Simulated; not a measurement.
A run. Input:

Input:
```yaml
crystal:
  lattice:
    - [6.3997557187, 0.0, 0.0]
    - [0.0, 6.3997557187, 0.0]
    - [0.0, 0.0, 4.168148749]
  atoms:
    - { symbol: Ca, position: [0.5, 0.5, 0.5] }
    - { symbol: Ca, position: [0.0, 0.0, 0.0] }
    - { symbol: Cl, position: [0.6970678215, 0.6970678215, 0.0] }
    - { symbol: Cl, position: [0.3029321785, 0.3029321785, 0.0] }
    - { symbol: Cl, position: [0.8029321785, 0.1970678215, 0.5] }
    - { symbol: Cl, position: [0.1970678215, 0.8029321785, 0.5] }
kpoints:
  mp_grid: { grid: [5, 5, 7] }
hamiltonian:
  xc: r2scan
  pseudopotentials: { kind: paw }
scf:
  occupations: { method: gaussian, width: 0.01 }
relax:
  f_tol: 0.01
  max_steps: 60
  cell: { stress_tol: 0.008 }
output: { eigenvalues: true }
```

Output (shortened):

```
Pseudopotential: Ca, paw, valence charge 10
Pseudopotential: Cl, paw, valence charge 7
Functional definition: r2SCAN
Crystal: 6 atoms, lattice volume = 170.714 Å³
Basis set: ecut = 500 eV, 4339 PW (Γ), exchange–correlation on 192×192×128 points (64 copies of the dense FFT grid, shifted against one another)
Bands: 30, of which v1, the nominal top of the filled ones, is band 24 counted from 1 (23 counted from 0)
Symmetry: 16 space group operations
Space group: P42/mnm (ITA 136), of the structure as read, at distance tolerance 5.5e-5 Å
k-points: 24 of 175
SCF iter   1: F=—  HF=-7993.770236 eV  |F-HF|=—  |Δ(HF+E_count)|=         —  Δρ=4.62e-3  dr2=2.34e-2  dr2_τ=1.28e-2  ethr=1.77e-3  ⟨swp⟩=11.4  Hψ=4400  notcnv=0
preconditioner: auto → Resta (q_TF=auto, 2.208 Å⁻¹)
SCF iter   2: F=—  HF=-7993.850590 eV  |F-HF|=—  |Δ(HF+E_count)|=   8.04e-2  Δρ=2.36e-3  dr2=6.49e-3  dr2_τ=1.86e-4  ethr=4.87e-5  ⟨swp⟩=3.0  Hψ=1669  notcnv=0  defer=35
SCF iter   3: F=—  HF=-7993.849320 eV  |F-HF|=—  |Δ(HF+E_count)|=   1.27e-3  Δρ=2.91e-4  dr2=1.83e-4  dr2_τ=2.10e-5  ethr=1.35e-5  ⟨swp⟩=3.1  Hψ=1435  notcnv=0  defer=35
SCF iter   4: F=—  HF=-7993.849382 eV  |F-HF|=—  |Δ(HF+E_count)|=   6.18e-5  Δρ=6.42e-5  dr2=8.81e-6  dr2_τ=7.04e-7  ethr=3.81e-7  ⟨swp⟩=2.1  Hψ=1369  notcnv=0  defer=35
SCF iter   5: F=—  HF=-7993.849570 eV  |F-HF|=—  |Δ(HF+E_count)|=   1.88e-4  Δρ=1.72e-5  dr2=7.06e-7  dr2_τ=8.62e-8  ethr=1.84e-8  ⟨swp⟩=2.7  Hψ=1175  notcnv=0  defer=35
SCF iter   6: F=-7993.849570 eV  HF=-7993.849570 eV  |F-HF|=2.82e-8  |Δ(HF+E_count)|=   2.58e-7  Δρ=3.99e-6  dr2=5.97e-8  dr2_τ=4.92e-9  ethr=2.08e-10  ⟨swp⟩=10.8  Hψ=3461  notcnv=0
SCF 1 converged in 6 iterations: F = -7993.849570 eV  dr2 = 5.97e-8
relax step   1: F+E_penalty+E_count = -7993.84957024 eV  Δ(F+E_penalty+E_count) = +0.000e0 eV  max|allowed force component| = 2.203e-3 eV/Å  Δτ_max = 0.0000 Å  P = +0.019 GPa  Ω = 170.714 Å³  (6 SCF iters, dr2 threshold 1.00e-7 eV, accepted)
Crystal: 6 atoms, lattice volume = 170.832 Å³
iter 1 solved again at ethr=1.38e-8 eV; its pass at ethr=3.10e-3 eV (dr2=6.65e-6 eV) is discarded
SCF iter   1: F=—  HF=-7993.849366 eV  |F-HF|=—  |Δ(HF+E_count)|=         —  Δρ=4.21e-5  dr2=6.04e-6  dr2_τ=1.97e-5  ethr=1.38e-8  ⟨swp⟩=3.1  Hψ=4286  notcnv=0
preconditioner: auto → Resta (q_TF=auto, 2.208 Å⁻¹)
SCF iter   2: F=—  HF=-7993.849399 eV  |F-HF|=—  |Δ(HF+E_count)|=   3.33e-5  Δρ=2.39e-5  dr2=2.19e-6  dr2_τ=3.72e-8  ethr=1.26e-8  ⟨swp⟩=2.0  Hψ=1302  notcnv=0
SCF iter   3: F=—  HF=-7993.849582 eV  |F-HF|=—  |Δ(HF+E_count)|=   1.83e-4  Δρ=9.43e-6  dr2=1.49e-7  dr2_τ=2.15e-8  ethr=4.56e-9  ⟨swp⟩=2.0  Hψ=1231  notcnv=0
SCF iter   4: F=—  HF=-7993.849582 eV  |F-HF|=—  |Δ(HF+E_count)|=   7.50e-8  Δρ=2.44e-6  dr2=1.47e-8  dr2_τ=2.84e-9  ethr=3.10e-10  ⟨swp⟩=2.0  Hψ=1248  notcnv=0
SCF iter   5: F=-7993.849582 eV  HF=-7993.849582 eV  |F-HF|=7.21e-10  |Δ(HF+E_count)|=   9.17e-9  Δρ=6.24e-7  dr2=9.91e-10  dr2_τ=8.05e-11  ethr=5.66e-12  ⟨swp⟩=4.8  Hψ=2524  notcnv=0
SCF 2 converged in 5 iterations: F = -7993.849582 eV  dr2 = 9.91e-10
relax step   2: F+E_penalty+E_count = -7993.84958183 eV  Δ(F+E_penalty+E_count) = -1.159e-5 eV  max|allowed force component| = 8.980e-4 eV/Å  Δτ_max = 0.0002 Å  P = -0.002 GPa  Ω = 170.832 Å³  energy of the carried Pulay correction = -1.087e-5 eV  (5 SCF …
Crystal: 6 atoms, lattice volume = 170.829 Å³
iter 1 solved again at ethr=2.68e-9 eV; its pass at ethr=3.10e-3 eV (dr2=1.29e-6 eV) is discarded
SCF iter   1: F=—  HF=-7993.849581 eV  |F-HF|=—  |Δ(HF+E_count)|=         —  Δρ=2.17e-5  dr2=1.23e-6  dr2_τ=3.62e-6  ethr=2.68e-9  ⟨swp⟩=3.1  Hψ=4325  notcnv=0
preconditioner: auto → Resta (q_TF=auto, 2.208 Å⁻¹)
SCF iter   2: F=—  HF=-7993.849585 eV  |F-HF|=—  |Δ(HF+E_count)|=   3.88e-6  Δρ=1.05e-5  dr2=2.82e-7  dr2_τ=1.12e-8  ethr=2.57e-9  ⟨swp⟩=2.0  Hψ=1296  notcnv=0
SCF iter   3: F=—  HF=-7993.849585 eV  |F-HF|=—  |Δ(HF+E_count)|=   4.69e-8  Δρ=2.69e-6  dr2=9.29e-9  dr2_τ=1.03e-9  ethr=5.88e-10  ⟨swp⟩=2.0  Hψ=1008  notcnv=0
SCF iter   4: F=—  HF=-7993.849585 eV  |F-HF|=—  |Δ(HF+E_count)|=   1.68e-8  Δρ=7.31e-7  dr2=7.85e-10  dr2_τ=9.36e-11  ethr=1.94e-11  ⟨swp⟩=2.0  Hψ=1248  notcnv=0
SCF iter   5: F=-7993.849585 eV  HF=-7993.849585 eV  |F-HF|=2.64e-11  |Δ(HF+E_count)|=  8.29e-10  Δρ=1.41e-7  dr2=3.10e-11  dr2_τ=4.55e-12  ethr=1.00e-12  ⟨swp⟩=4.0  Hψ=2496  notcnv=0
SCF 3 converged in 5 iterations: F = -7993.849585 eV  dr2 = 3.10e-11
relax step   3: F+E_penalty+E_count = -7993.84958512 eV  Δ(F+E_penalty+E_count) = -3.291e-6 eV  max|allowed force component| = 2.289e-4 eV/Å  Δτ_max = 0.0001 Å  P = +0.001 GPa  Ω = 170.829 Å³  energy of the carried Pulay correction = -1.040e-5 eV  (5 SCF …
Crystal: 6 atoms, lattice volume = 170.829 Å³
iter 1 solved again at ethr=8.55e-8 eV; its pass at ethr=3.10e-3 eV (dr2=4.10e-5 eV) is discarded
SCF iter   1: F=—  HF=-7993.849417 eV  |F-HF|=—  |Δ(HF+E_count)|=         —  Δρ=5.77e-6  dr2=1.52e-9  dr2_τ=2.03e-9  ethr=8.55e-8  ⟨swp⟩=3.8  Hψ=6530  notcnv=0
preconditioner: auto → Resta (q_TF=auto, 2.208 Å⁻¹)
SCF iter   2: F=—  HF=-7993.849598 eV  |F-HF|=—  |Δ(HF+E_count)|=   1.82e-4  Δρ=2.88e-6  dr2=3.76e-10  dr2_τ=7.41e-9  ethr=3.17e-12  ⟨swp⟩=3.2  Hψ=1845  notcnv=0
SCF iter   3: F=—  HF=-7993.849598 eV  |F-HF|=—  |Δ(HF+E_count)|=   4.84e-8  Δρ=8.22e-7  dr2=3.09e-11  dr2_τ=5.95e-10  ethr=1.00e-12  ⟨swp⟩=2.0  Hψ=1170  notcnv=0
SCF iter   4: F=-7993.849598 eV  HF=-7993.849598 eV  |F-HF|=3.64e-12  |Δ(HF+E_count)|=   4.05e-9  Δρ=3.51e-8  dr2=9.92e-13  dr2_τ=3.95e-13  ethr=1.00e-12  ⟨swp⟩=4.3  Hψ=3463  notcnv=0
SCF 4 converged in 4 iterations: F = -7993.849598 eV  dr2 = 9.92e-13
relax step   4: F+E_penalty+E_count = -7993.84959834 eV  Δ(F+E_penalty+E_count) = -1.323e-5 eV  max|allowed force component| = 2.296e-4 eV/Å  Δτ_max = 0.0000 Å  P = +0.001 GPa  Ω = 170.829 Å³  stress off target by 9.20e-4 GPa  SCF on the basis re-selected at …
basis re-selected at this cell: Δ(F+E_penalty+E_count) = -1.323e-5 eV, ΔP = +0.000 GPa vs the last step
the relaxation is at rest under the 16 symmetry operations that the run kept from its start: a minimum is not shown …
SCF converged after 4 iterations
Stability not checked: this state was not tested for a lower state beside it, because too few of the mixer's solves of this state at the end of the SCF gave a …
Free energy (F): -7993.849598 eV
Harris-Foulkes:  -7993.849598 eV  (|F-HF|=3.64e-12)
Internal energy: -7993.849598 eV  (E = F + TS)
E sigma→0 (E₀):  -7993.849598 eV
Fermi energy:    4.231964 eV
--- Per-component energies (eV) ---
  E_band       = -475.902908
  E_kinetic    = 1199.987920
  E_local      = -2830.071374  (includes V_loc(G=0)·N_el)
  E_nonlocal   = 238.898549
  E_hartree    = 948.357015
  E_xc         = -692.033857
  E_vxc        = -929.743482  (∫ρ·V_xc dr)
  E_paw        = -4393.812212  (= ΣΔE_a)
  E_vpaw       = -103.821487  (= ΣTr[D̂ρ^β])
  E_aug_tail   = 0.000140  (compensation charges beyond the density's cutoff)
  E_vtau       = 52.132780  (kinetic-family band-sum trace: ∫τ·v_τ [+ j·A + Jᵃ·Aᵃ] dr)
  E_ewald      = -2464.188822
  E_core_change = -0.986958  (= ΣΔE_core)
  E_smearing   =  0.000000  (= −TS)
  E_closure    =  0.000000  (closes the sum)
  Σ components = -7993.849598   (vs F -7993.849598, Δ=0.00e0)
  [band-id]    e_kinetic+e_local+e_nonlocal+2·e_hartree+e_vxc+e_vpaw+e_augmentation_tail+e_vtau = -475.902924   (vs E_band -475.902908, Δ=-1.58e-5)
--- Forces (eV/Å), atoms counted from 1 ---
  atom   1  Ca     0.00000000     0.00000000     0.00000000
  atom   2  Ca     0.00000000     0.00000000     0.00000000
  atom   3  Cl     0.00022963     0.00022963     0.00000000
  atom   4  Cl    -0.00022963    -0.00022963     0.00000000
  atom   5  Cl    -0.00022963     0.00022963     0.00000000
  atom   6  Cl     0.00022963    -0.00022963     0.00000000
  max |Σ_I F_I| component: 6.51e-19 eV/Å
--- Stress (GPa, compression-positive) ---
        0.000547       0.000000       0.000000
        0.000000       0.000547       0.000000
        0.000000       0.000000       0.000920
  P = ⅓ Tr σ = 0.0007 GPa (0.007 kbar)
--- Band table (eV; the first three rows and the last of 24) ---
  k-point 0: bands = ["-38.6217", "-38.6205", "-18.8127", "-18.8127", "-18.7587", "-18.7587", "-18.7394", "-18.7335", "-12.4400", "-12.0468", "-11.9257", "-11.9257", "-1.5368", "-0.6030", "-0.4940", "-0.0956", "-0.0956", "0.0096", "0.0096", "0.0390", …
  k-point 1: bands = ["-38.6211", "-38.6200", "-18.8059", "-18.8059", "-18.7583", "-18.7583", "-18.7573", "-18.7523", "-12.3849", "-12.0283", "-11.9391", "-11.9391", "-1.4385", "-0.5774", "-0.4041", "-0.2208", "-0.2208", "-0.1185", "0.1359", "0.1359", …
  k-point 2: bands = ["-38.6198", "-38.6190", "-18.7969", "-18.7939", "-18.7900", "-18.7900", "-18.7580", "-18.7580", "-12.2491", "-11.9984", "-11.9692", "-11.9692", "-1.1838", "-0.5445", "-0.4203", "-0.2953", "-0.2953", "-0.1497", "-0.0436", "0.2143", …
  k-point 23: bands = ["-38.6185", "-38.6185", "-18.8312", "-18.8274", "-18.7760", "-18.7718", "-18.7596", "-18.7594", "-12.0559", "-12.0387", "-12.0086", "-11.9949", "-1.1272", "-1.0795", "-0.6716", "-0.6642", "-0.0809", "-0.0445", "0.1018", "0.1570", …
--- Relaxed structure (3 steps of the walk, 3 accepted, 1 SCFs on fresh bases) ---
  F+E_penalty+E_count = -7993.84959834 eV   max|allowed force component| = 2.296e-4 eV/Å   (the final SCF, on the basis selected at the relaxed cell)
  cell:  # Å, volume = 170.8293 Å³
    - [6.403662496189317, 0.0, 0.0]
    - [0.0, 6.403662496189317, 0.0]
    - [0.0, 0.0, 4.165868643161025]
  atoms:
    - { symbol: Ca, position: [0.5, 0.5, 0.5] }
    - { symbol: Ca, position: [0.0, 0.0, 0.0] }
    - { symbol: Cl, position: [0.697039235371069, 0.697039235371069, 0.0] }
    - { symbol: Cl, position: [0.30296076462893107, 0.30296076462893107, 0.0] }
    - { symbol: Cl, position: [0.8029607646289311, 0.19703923537106896, 0.5] }
    - { symbol: Cl, position: [0.19703923537106896, 0.8029607646289311, 0.5] }
```

Cost: about 50 core-seconds (a rough figure) on shared cores.

Space group P4_2/mnm (rutile). The first step of the workflow began from a Materials Project structure, measured or hypothetical; the Crystallography Open Database copy checked does not list it. COD files the formula under space group No. 58. Its standing as an ambient phase is unchecked. Symmetry was held in the r²SCAN relaxation; its stability against distortions is not shown here.

Potentials: the later of the program's two PAW sets.

The program is a plane-wave DFT code.
